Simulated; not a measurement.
WP4Si2:
```yaml
crystal:
  lattice:
    - [3.47769, 0.00000, 0.00000]
    - [-1.73885, 3.01177, 0.00000]
    - [0.00000, 0.00000, 45.00000]
  atoms:
    - { symbol: P, position: [0.33333, 0.66667, 0.39590] }
    - { symbol: Si, position: [0.66667, 0.33333, 0.41858] }
    - { symbol: P, position: [0.66667, 0.33333, 0.46841] }
    - { symbol: W, position: [0.00000, 0.00000, 0.50000] }
    - { symbol: P, position: [0.66667, 0.33333, 0.53159] }
    - { symbol: Si, position: [0.66667, 0.33333, 0.58142] }
    - { symbol: P, position: [0.33333, 0.66667, 0.60410] }
```
The layer is periodic in x and y and isolated along z.

Relaxed with PBE.

Question: All from plane-wave PAW PBE, unless another level is named. Give the ionisation potential (Kohn–Sham).

Answer: 5.06 eV.

Question: Predict the hole effective mass, in the valley at K.

Answer: 0.22 mₑ.

Question: Next, the electron affinity (Kohn–Sham)?

Answer: 4.54 eV.

Space group P-6m2 (MA2Z4 (prismatic core, outer Z over the empty site)-type). The layer was typed in or built on a layer type; whether it exists free-standing was not checked. The PBE relaxation kept the symmetry of its start; its stability against distortions is not shown here. No spin polarisation was allowed. Spin–orbit coupling is left out wherever it is not named.

Potentials: the later of the program's two PAW sets.

Edges and masses are those of Kohn–Sham bands, whose gap is no quasiparticle gap.
